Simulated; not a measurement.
Zn3CdSe4 in space group P-43m (No. 215; Zn on 3c, Cd on 1a, Se on 4e) at seven volumes, DFT-r²SCAN with PAW potentials, shape and atoms relaxed at each. One row is withheld.

```csv
V (Å³/atom),P (GPa),gap on the k-mesh (eV)
21.991,7.14,1.93
22.716,4.36,1.81
23.441,?,?
24.166,0.00,1.58
24.891,-1.69,1.47
25.616,-3.13,1.37
26.341,-4.36,1.27
```

Fit the shown pressures and predict the withheld one.

Third-order Birch–Murnaghan: P = (3/2)B₀(x^(7/2) − x^(5/2))[1 + (3/4)(B′ − 4)(x − 1)] with x = (V₀/V)^(2/3). Least squares on the six rows gives V₀ = 24.168 Å³/atom, B₀ = 61.27 GPa, B′ = 4.45. At V = 23.441, x = 1.0206 and P = 2.00 GPa. The run itself gave 2.00 GPa.

Do the same for the gap.

A parabola in y = ln(V/V₀) gives E_g = 1.58 + (-3.7)y + (1)y² eV; at y = -0.0305 that is 1.69 eV. The run gave 1.69 eV.

The workflow started from a Materials Project entry (that database holds measured and hypothetical structures alike); the Crystallography Open Database copy checked does not list it. With Zn and Cd taken as one species the cell has the higher symmetry F-43m, so it may be an ordered model of a mixed-site phase. Its standing as an ambient phase is unchecked. Symmetry was held in the r²SCAN relaxation; its stability against distortions is not shown here. Spin–orbit coupling is left out wherever it is not named.

Potentials: the later of the program's two PAW sets.
